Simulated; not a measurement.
Simulated powder pattern, Cu Kα, λ = 1.54184 Å (kinematic, ideal powder, no thermal factors, no anomalous dispersion; the 30 strongest lines at most, above 1 %, up to 2θ = 90°):

| 2θ (°) | I/Imax (%) |
|---|---|
| 24.02 | 5.3 |
| 28.41 | 100 |
| 38.91 | 43 |
| 42.25 | 29 |
| 45.06 | 4.7 |
| 45.93 | 9.1 |
| 49.19 | 1.6 |
| 51.70 | 18 |
| 52.49 | 1.2 |
| 52.78 | 3.0 |
| 58.78 | 12 |
| 64.17 | 17 |
| 66.81 | 3.8 |
| 68.15 | 8.0 |
| 68.90 | 13 |
| 69.56 | 1.1 |
| 75.02 | 9.9 |
| 77.25 | 3.3 |
| 79.23 | 2.4 |
| 83.55 | 4.5 |
| 84.87 | 4.0 |
| 85.11 | 2.0 |
| 86.12 | 4.4 |

The pattern belongs to a structure relaxed with DFT-LDA with PAW potentials.

Problem. Which compound is it?
A) Te, trigonal Se type
B) BeTe, zinc blende
C) TiTe2, CdI2 type
D) TePb, rock salt

Solution. A, Te, trigonal Se type

Problem. Give the lattice parameters.

Solution. a = 4.278 Å, c = 5.928 Å.

Space group P3_121 (trigonal Se type). Symmetry was held in the LDA relaxation. A crystal of weakly bound chains computed without a dispersion correction: the cell and the soft elastic constants depend strongly on that. Spin–orbit coupling is left out wherever it is not named.

Potentials: the later of the program's two PAW sets.
